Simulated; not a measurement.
Polymorphs of BP, each relaxed with the unnamed program at the PBEsol level (PAW):

A: P6_422
a = b = 3.2597 Å, c = 6.9402 Å, α = β = 90.00°, γ = 120.00°

| atom | site | symmetry | x | y | z |
|---|---|---|---|---|---|
| B | 3c | 222 | 0.5000 | 0.0000 | 0.0000 |
| P | 3d | 222 | 0.5000 | 0.0000 | 0.5000 |

B: P4_2/mnm
a = b = 5.5324 Å, c = 3.1874 Å, α = β = γ = 90.00°

```csv
atom,site,symmetry,x,y,z
B,4f,m.2m,0.1784,0.1784,0.0000
P,4g,m.2m,0.3193,0.3193,0.5000
```

C: rock salt (Fm-3m)
a = b = c = 4.2886 Å, α = β = γ = 90.00°

```json
[
 {"atom": "P", "site": "4a", "symmetry": "m-3m", "x": "0.0000", "y": "0.0000", "z": "0.0000"},
 {"atom": "B", "site": "4b", "symmetry": "m-3m", "x": "0.5000", "y": "0.5000", "z": "0.5000"}
]
```

Problem. Order them by energy per atom at 0 K (lowest first) at the level PBEsol.

Solution. B (+0 meV/atom), A (+307 meV/atom), C (+836 meV/atom)

Problem. Give each one's gap.

Solution. A no gap; B 0.26 eV; C no gap.

Typed or built starts, not in the databases checked: A; B; C. Not the usual ambient phase: A; B; C. All cells were relaxed under the symmetry of their starts (and spin orders); stability against distortions was not tested throughout.

Energies hold the estimated change up to a 700 eV cutoff; steps of a few meV lie near the error of the meshes.

Potentials: the earlier of the program's two PAW sets. The files were generated under PBE; for other functionals the program regenerates the frozen cores, and for LDA and PBEsol the local potential too.
